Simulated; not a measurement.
Values for one crystal, relaxed and computed with r²SCAN (plane waves, PAW); other levels are named.

- Volume per atom = 32.23 Å³
- Electronic character = metallic (no gap)
- Density of states at the Fermi level = 0.67 states/eV per atom (mean over ±0.08 eV)
- Formation energy from the elements (no fitted shifts) = -0.81 eV/atom

Problem. Pick the material that matches.
A. YPb2, Cmcm (Y on 4c, Pb on 4c, Pb on 4c)
B. EuSn, Cmcm (Eu on 4c, Sn on 4c)
C. MgPd5, R32 (Mg on 3a, Pd on 9e, Pd on 6c)
D. EuIr2, cubic Laves (MgCu2 type)

Solution. B, EuSn, Cmcm (Eu on 4c, Sn on 4c)

The first step of the workflow began from a Materials Project structure, measured or hypothetical; the Crystallography Open Database copy checked does not list it. Whether it is the stable phase at ambient conditions was not checked. The r²SCAN relaxation kept the symmetry of its start; its stability against distortions is not shown here. The final state is ferromagnetic, chosen from 2 collinear starts compared on coarse meshes (ties went to the first, and starts can fall back to one state), not a proven ground state. The 4f shell is in the valence, and the state reached may lie above the lowest one. Other orbital occupations within this spin state were not tried. No Hubbard U is applied. The references are the lowest solids computed at this level, not always the standard phases. Spin–orbit coupling is left out wherever it is not named.

Potentials: the later of the program's two PAW sets.
